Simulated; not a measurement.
Input file for the program:

Input:
```yaml
crystal:
  lattice:
    - [0.0, 3.2735, 3.2735]
    - [3.2735, 0.0, 3.2735]
    - [3.2735, 3.2735, 0.0]
  atoms:
    - { symbol: Na, position: [0.25, 0.25, 0.25] }
    - { symbol: Na, position: [0.75, 0.75, 0.75] }
    - { symbol: S, position: [0.0, 0.0, 0.0] }
kpoints:
  mp_grid: { grid: [6, 6, 6] }
basis: { xc_grid: 2 }
hamiltonian:
  xc: pbesol
  pseudopotentials: { kind: paw }
scf:
  occupations: { method: gaussian, width: 0.05 }
relax:
  f_tol: 0.02
  max_steps: 150
  cell: {}
output: { eigenvalues: true }
```

Output (shortened):

```
Pseudopotential: Na, paw, valence charge 9
Pseudopotential: S, paw, valence charge 6
Functional definition: PBEsol
Crystal: 3 atoms, lattice volume = 70.156 Å³
Basis set: ecut = 420 eV, 1363 PW (Γ), exchange–correlation on 64×64×64 points (8 copies of the dense FFT grid, shifted against one another)
Bands: 16, of which v1, the nominal top of the filled ones, is band 12 counted from 1 (11 counted from 0)
Symmetry: 48 space group operations
Space group: Fm-3m (ITA 225), of the structure as read, at distance tolerance 4.1e-5 Å
k-points: 16 of 216
SCF iter   1: F=—  HF=-3839.849596 eV  |F-HF|=—  |Δ(HF+E_count)|=         —  Δρ=3.37e-3  dr2=1.22e-2  ethr=1.77e-3  ⟨swp⟩=5.2  Hψ=1212  notcnv=0
preconditioner: auto → none
SCF iter   2: F=—  HF=-3839.843106 eV  |F-HF|=—  |Δ(HF+E_count)|=   6.49e-3  Δρ=8.38e-4  dr2=3.56e-4  ethr=5.09e-5  ⟨swp⟩=2.0  Hψ=492  notcnv=0
SCF iter   3: F=—  HF=-3839.843078 eV  |F-HF|=—  |Δ(HF+E_count)|=   2.82e-5  Δρ=2.77e-4  dr2=4.42e-5  ethr=1.48e-6  ⟨swp⟩=2.1  Hψ=356  notcnv=0
SCF iter   4: F=—  HF=-3839.843017 eV  |F-HF|=—  |Δ(HF+E_count)|=   6.08e-5  Δρ=6.44e-5  dr2=2.11e-6  ethr=1.84e-7  ⟨swp⟩=1.9  Hψ=280  notcnv=0
iter 5 did not close the SCF: its close was put off for the readings that it lacked (scf_convergence_deferred on its scf_iter line)
SCF iter   5: F=-3839.843017 eV  HF=-3839.843017 eV  |F-HF|=2.01e-8  |Δ(HF+E_count)|=   7.06e-7  Δρ=6.17e-6  dr2=4.71e-8  ethr=8.78e-9  ⟨swp⟩=2.1  Hψ=411  notcnv=0
SCF iter   6: F=-3839.843017 eV  HF=-3839.843018 eV  |F-HF|=1.65e-8  |Δ(HF+E_count)|=   4.29e-8  Δρ=4.02e-6  dr2=2.15e-8  ethr=1.96e-10  ⟨swp⟩=2.0  Hψ=832  notcnv=0
SCF 1 converged in 6 iterations: F = -3839.843017 eV  dr2 = 2.15e-8
relax step   1: F+E_penalty+E_count = -3839.84301749 eV  Δ(F+E_penalty+E_count) = +0.000e0 eV  max|allowed force component| = 4.626e-18 eV/Å  Δτ_max = 0.0000 Å  P = -0.586 GPa  Ω = 70.156 Å³  (6 SCF iters, dr2 threshold 1.00e-7 eV, accepted)
Crystal: 3 atoms, lattice volume = 69.157 Å³
iter 1 solved again at ethr=3.85e-7 eV; its pass at ethr=3.10e-3 eV (dr2=9.25e-5 eV) is discarded
SCF iter   1: F=—  HF=-3839.845524 eV  |F-HF|=—  |Δ(HF+E_count)|=         —  Δρ=2.67e-4  dr2=6.62e-5  ethr=3.85e-7  ⟨swp⟩=2.0  Hψ=1495  notcnv=0
preconditioner: auto → none
SCF iter   2: F=—  HF=-3839.845459 eV  |F-HF|=—  |Δ(HF+E_count)|=   6.47e-5  Δρ=1.14e-4  dr2=1.05e-5  ethr=2.76e-7  ⟨swp⟩=2.1  Hψ=416  notcnv=0
SCF iter   3: F=—  HF=-3839.845466 eV  |F-HF|=—  |Δ(HF+E_count)|=   6.58e-6  Δρ=3.30e-5  dr2=1.34e-6  ethr=4.37e-8  ⟨swp⟩=1.9  Hψ=283  notcnv=0
SCF iter   4: F=-3839.845466 eV  HF=-3839.845467 eV  |F-HF|=1.73e-7  |Δ(HF+E_count)|=   8.90e-7  Δρ=1.51e-5  dr2=2.17e-7  ethr=1.25e-9  ⟨swp⟩=5.1  Hψ=1056  notcnv=0
SCF 2 converged in 4 iterations: F = -3839.845466 eV  dr2 = 2.17e-7
relax step   2: F+E_penalty+E_count = -3839.84546637 eV  Δ(F+E_penalty+E_count) = -2.449e-3 eV  max|allowed force component| = 4.510e-17 eV/Å  Δτ_max = 0.0000 Å  P = -0.188 GPa  Ω = 69.157 Å³  energy of the carried Pulay correction = +1.631e-5 eV  (4 SCF …
Crystal: 3 atoms, lattice volume = 68.696 Å³
iter 1 solved again at ethr=9.05e-8 eV; its pass at ethr=3.10e-3 eV (dr2=2.17e-5 eV) is discarded
SCF iter   1: F=—  HF=-3839.845796 eV  |F-HF|=—  |Δ(HF+E_count)|=         —  Δρ=1.26e-4  dr2=1.41e-5  ethr=9.05e-8  ⟨swp⟩=2.0  Hψ=1459  notcnv=0
preconditioner: auto → none
SCF iter   2: F=—  HF=-3839.845736 eV  |F-HF|=—  |Δ(HF+E_count)|=   6.04e-5  Δρ=5.34e-5  dr2=2.37e-6  ethr=5.86e-8  ⟨swp⟩=2.3  Hψ=432  notcnv=0
SCF iter   3: F=—  HF=-3839.845738 eV  |F-HF|=—  |Δ(HF+E_count)|=   1.64e-6  Δρ=1.37e-5  dr2=2.17e-7  ethr=9.88e-9  ⟨swp⟩=1.9  Hψ=284  notcnv=0
SCF iter   4: F=-3839.845738 eV  HF=-3839.845738 eV  |F-HF|=1.17e-8  |Δ(HF+E_count)|=   2.02e-7  Δρ=4.15e-6  dr2=1.58e-8  ethr=3.67e-10  ⟨swp⟩=5.0  Hψ=1045  notcnv=0
SCF 3 converged in 4 iterations: F = -3839.845738 eV  dr2 = 1.58e-8
relax step   3: F+E_penalty+E_count = -3839.84573788 eV  Δ(F+E_penalty+E_count) = -2.715e-4 eV  max|allowed force component| = 2.853e-17 eV/Å  Δτ_max = 0.0000 Å  P = +0.006 GPa  Ω = 68.696 Å³  energy of the carried Pulay correction = +2.391e-5 eV  (4 SCF …
Crystal: 3 atoms, lattice volume = 68.696 Å³
iter 1 solved again at ethr=3.15e-6 eV; its pass at ethr=3.10e-3 eV (dr2=7.55e-4 eV) is discarded
SCF iter   1: F=—  HF=-3839.845767 eV  |F-HF|=—  |Δ(HF+E_count)|=         —  Δρ=9.81e-6  dr2=1.05e-8  ethr=3.15e-6  ⟨swp⟩=2.3  Hψ=1759  notcnv=0
preconditioner: auto → none
SCF iter   2: F=—  HF=-3839.845704 eV  |F-HF|=—  |Δ(HF+E_count)|=   6.33e-5  Δρ=5.42e-6  dr2=1.26e-8  ethr=4.39e-11  ⟨swp⟩=3.0  Hψ=540  notcnv=0
SCF iter   3: F=—  HF=-3839.845704 eV  |F-HF|=—  |Δ(HF+E_count)|=   2.68e-9  Δρ=2.09e-6  dr2=3.20e-9  ethr=4.39e-11  ⟨swp⟩=2.0  Hψ=320  notcnv=0
SCF iter   4: F=—  HF=-3839.845704 eV  |F-HF|=—  |Δ(HF+E_count)|=  1.64e-10  Δρ=8.25e-7  dr2=1.40e-10  ethr=1.33e-11  ⟨swp⟩=2.0  Hψ=317  notcnv=0
SCF iter   5: F=-3839.845704 eV  HF=-3839.845704 eV  |F-HF|=2.27e-12  |Δ(HF+E_count)|=  2.31e-10  Δρ=6.78e-8  dr2=5.15e-12  ethr=1.00e-12  ⟨swp⟩=4.0  Hψ=1098  notcnv=0
SCF 4 converged in 5 iterations: F = -3839.845704 eV  dr2 = 5.15e-12
relax step   4: F+E_penalty+E_count = -3839.84570376 eV  Δ(F+E_penalty+E_count) = +3.412e-5 eV  max|allowed force component| = 3.932e-17 eV/Å  Δτ_max = 0.0000 Å  P = +0.007 GPa  Ω = 68.696 Å³  stress off target by 7.46e-3 GPa  SCF on the basis re-selected at …
basis re-selected at this cell: Δ(F+E_penalty+E_count) = +3.412e-5 eV, ΔP = +0.001 GPa vs the last step
the relaxation is at rest under the 48 symmetry operations that the run kept from its start: a minimum is not shown …
SCF converged after 5 iterations
Stability not checked: this state was not tested for a lower state beside it, because too few of the mixer's solves of this state at the end of the SCF gave a …
Free energy (F): -3839.845704 eV
Harris-Foulkes:  -3839.845704 eV  (|F-HF|=2.27e-12)
Internal energy: -3839.845704 eV  (E = F + TS)
E sigma→0 (E₀):  -3839.845704 eV
Fermi energy:    3.281701 eV
--- Per-component energies (eV) ---
  E_band       = -438.126718
  E_kinetic    = 349.424436
  E_local      = -2807.330922  (includes V_loc(G=0)·N_el)
  E_nonlocal   = 260.428482
  E_hartree    = 1015.012565
  E_xc         = -173.915624
  E_vxc        = -188.014629  (∫ρ·V_xc dr)
  E_paw        = -1090.948920  (= ΣΔE_a)
  E_vpaw       = -82.659191  (= ΣTr[D̂ρ^β])
  E_aug_tail   = -0.000025  (compensation charges beyond the density's cutoff)
  E_ewald      = -1392.687033
  E_core_change = 0.171337  (= ΣΔE_core)
  E_smearing   =  0.000000  (= −TS)
  E_closure    =  0.000000  (closes the sum)
  Σ components = -3839.845704   (vs F -3839.845704, Δ=0.00e0)
  [band-id]    e_kinetic+e_local+e_nonlocal+2·e_hartree+e_vxc+e_vpaw+e_augmentation_tail = -438.126718   (vs E_band -438.126718, Δ=6.12e-7)
--- Forces (eV/Å), atoms counted from 1 ---
  atom   1  Na     0.00000000     0.00000000     0.00000000
  atom   2  Na     0.00000000     0.00000000     0.00000000
  atom   3  S      0.00000000     0.00000000     0.00000000
  max |Σ_I F_I| component: 5.78e-18 eV/Å
--- Stress (GPa, compression-positive) ---
        0.007463       0.000000       0.000000
        0.000000       0.007463       0.000000
        0.000000       0.000000       0.007463
  P = ⅓ Tr σ = 0.0075 GPa (0.075 kbar)
--- Band table (eV; the first three rows and the last of 16) ---
  k-point 0: bands = ["-47.8559", "-47.8427", "-19.9708", "-19.9708", "-19.9708", "-19.9126", "-19.9126", "-19.9126", "-8.0819", "2.0671", "2.0671", "2.0671", "4.4951", "9.7696", "9.7696", "9.7696"]
  k-point 1: bands = ["-47.8550", "-47.8436", "-19.9684", "-19.9672", "-19.9672", "-19.9186", "-19.9168", "-19.9168", "-8.0193", "1.4571", "2.0317", "2.0317", "5.2788", "9.4157", "9.8647", "9.8647"]
  k-point 2: bands = ["-47.8525", "-47.8460", "-19.9612", "-19.9571", "-19.9571", "-19.9328", "-19.9279", "-19.9279", "-7.8894", "0.6699", "1.9641", "1.9641", "6.3908", "8.7868", "9.4032", "9.4032"]
  k-point 15: bands = ["-47.8503", "-47.8481", "-19.9964", "-19.9866", "-19.9636", "-19.9244", "-19.9030", "-19.8993", "-7.7398", "0.7725", "1.2858", "1.4904", "6.4389", "8.6933", "9.8722", "9.9493"]
--- Relaxed structure (3 steps of the walk, 3 accepted, 1 SCFs on fresh bases) ---
  F+E_penalty+E_count = -3839.84570376 eV   max|allowed force component| = 3.932e-17 eV/Å   (the final SCF, on the basis selected at the relaxed cell)
  cell:  # Å, volume = 68.6955 Å³
    - [0.0, 3.250619665512541, 3.250619665512541]
    - [3.250619665512541, 0.0, 3.250619665512541]
    - [3.250619665512541, 3.250619665512541, 0.0]
  atoms:
    - { symbol: Na, position: [0.25, 0.25, 0.25] }
    - { symbol: Na, position: [0.75, 0.75, 0.75] }
    - { symbol: S, position: [0.0, 0.0, 0.0] }
```

Cost: about 4 core-seconds (a rough figure) on shared cores.

The PBEsol relaxation kept the symmetry of its start.

Potentials: the later of the program's two PAW sets.

The program is a plane-wave DFT code.
